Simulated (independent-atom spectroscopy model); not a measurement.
**LiMn₂S₂O₁₀: electron backscattering and penetration**

Material: LiMn₂S₂O₁₀, density 3.146 g/cm³ (from a DFT-relaxed cell). Monte Carlo simulation with 6000 electron tracks, free-atom Dirac elastic cross sections and the Joy-Luo stopping power; no straggling, secondaries or channelling.

Input settings:

```yaml
task: "sem"
elements: ["Li", "Mn", "S", "O"]
counts: [1, 2, 2, 10]
density: 3.146   # g/cm^3
beam_energy: [7, 15, 25]   # keV
tilt: 70   # deg
```

Beam tilt 70° from the normal.

```
beam (keV)  backscatter coefficient  mean exit energy / beam energy  depth holding 99 % of tracks (nm)  median deposition depth (nm)  radius holding 90 % of exits (nm)
         7                     0.48                            0.75                                390                            91                                290
        15                     0.48                            0.76                               1400                           360                               1100
        25                     0.48                            0.77                               3500                           880                               2600
```

Run: 0.93 s of CPU time on 1 thread of Intel(R) Xeon(R) Processor @ 2.60GHz (shared host), peak memory 0.87 GiB.
